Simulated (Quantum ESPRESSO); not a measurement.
```cif
data_HAlBaGe
_chemical_formula_sum 'H1 Al1 Ge1 Ba1'
_space_group_name_H-M_alt 'P 1'
_space_group_IT_number 1
_cell_length_a 4.33016
_cell_length_b 4.33016
_cell_length_c 5.08098
_cell_angle_alpha 90.000
_cell_angle_beta 90.000
_cell_angle_gamma 120.000
loop_
_space_group_symop_operation_xyz
  'x, y, z'
loop_
_atom_site_label
_atom_site_type_symbol
_atom_site_fract_x
_atom_site_fract_y
_atom_site_fract_z
_atom_site_occupancy
H1 H 0.00000 0.00000 0.97916 1
Al1 Al 0.00000 0.00000 0.63651 1
Ge1 Ge 0.66667 0.33333 0.55240 1
Ba1 Ba 0.33333 0.66667 0.09793 1
```

Cell and atoms were relaxed with PBEsol from Materials Project entry mp-1207108, within its symmetry.

Q: What does norm-conserving PBE (Quantum ESPRESSO, 78 Ry, no spin-orbit coupling) give for the electronic structure near the Fermi level?

A: The PBE gap is 0.73 eV; at least one edge lies off the plotted path, at a point of the SCF mesh. The smallest direct gap is 1.20 eV. Another conduction extremum on the path lies within 0.02 eV, too close to call. Spin-orbit splittings are left out.
